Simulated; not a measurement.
### Question
SiO2 in space group Fd-3m (No. 227; Si on 8a, O on 16c) is relaxed with PBEsol in a plane-wave PAW code. What lattice parameters of the conventional cell result?

### Answer
a = 7.430 Å.

### Question
Is it a metal or does it have a gap at this level?

### Answer
A gap of 5.49 eV.

This is a known high-temperature phase of the composition, computed here at zero pressure and temperature. The PBEsol relaxation kept the symmetry of its start. At this level the phase is dynamically unstable (imaginary phonons).

Potentials: the later of the program's two PAW sets.
